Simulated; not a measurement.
How far is this Ba2Pb3 from the hull?

These are results of an electronic-structure code, DFT PBE, scalar-relativistic, plane waves, PAW, not measurements. All cells share a 420 eV cutoff and Γ-centred k meshes spaced at most about 0.3 Å⁻¹ (about 0.25 or finer for metals, 2π included). No spin polarisation.

The zero of energy is the elements' standard structures at the same level; no fitted shifts are applied.

These are static total energies at zero pressure. Spin–orbit coupling, which can matter for Pb, is left out.

The competitors are the elements and 5 reference phases of this chemical system (from databases or known types: Ba2Pb, Ba3Pb5, Ba5Pb3, BaPb, BaPb3), relaxed at the same level; other known phases may be missing.

The candidate was reached from: In2Au3 type (P-3m1).

```xyz
5
Lattice="5.7276 0.0000 0.0000 -2.8638 4.9603 0.0000 0.0000 0.0000 7.5652" Properties=species:S:1:pos:R:3 pbc="T T T"
Ba    2.8638    1.6534    2.3498
Ba    0.0000    3.3068    5.2153
Pb    2.8638    1.6534    6.4220
Pb    0.0000    3.3068    1.1432
Pb    0.0000    0.0000    0.0000
```

Question: Where does it stand against these competitors?

Answer: Not stable. Its formation energy is -0.292 eV/atom. The lowest competing mixture at this composition is this:

| phase | space group | source | share of atoms | ΔE_f (eV/atom) |
| --- | --- | --- | --- | --- |
| Ba3Pb5 | Cmcm (No. 63) | COD | 0.8000 | -0.521 |
| BaPb | Cmcm (No. 63) | Materials Project | 0.2000 | -0.603 |

The mixture lies at -0.537 eV/atom, and the candidate lies 0.25 eV/atom above it. The candidate matches no cell in the subsets of the Crystallography Open Database and the Materials Project at hand. A phase this far over the hull is unlikely to be made.
